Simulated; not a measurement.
Values for one crystal, relaxed and computed with PBEsol (plane waves, PAW); other levels are named.

```yaml
volume_per_atom: 20.04 Å³
electronic_character: metallic (no gap)
highest_zone_centre_frequency: 248 cm⁻¹
Bulk modulus (Birch–Murnaghan fit): 151 GPa
Density of states at the Fermi level: 1.7 states/eV per atom (mean over ±0.08 eV)
mechanical_stability: unstable (C has a negative eigenvalue)
Gap with spin–orbit coupling: none (metallic)
```

Question: Pick the material that matches.
A) Rh, diamond
B) Bi, simple cubic
C) Pd, simple cubic
D) Ag, diamond

Answer: A, Rh, diamond

Space group Fd-3m (diamond). The start of the workflow was typed in or built on a structure type; neither database checked (COD, Materials Project) lists it. It is not the phase usual at ambient conditions (space group No. 225). The cell was relaxed with PBEsol under the symmetry of its start. The workflow began spin-polarised and lost its moments. As this level gives no gap, phonon frequencies hold no LO–TO term and depend on the k-mesh and smearing (Fermi–Dirac, 0.1 eV here). Spin–orbit coupling is left out wherever it is not named.

Potentials: the earlier of the program's two PAW sets. The files were generated under PBE; for other functionals the program regenerates the frozen cores, and for LDA and PBEsol the local potential too.
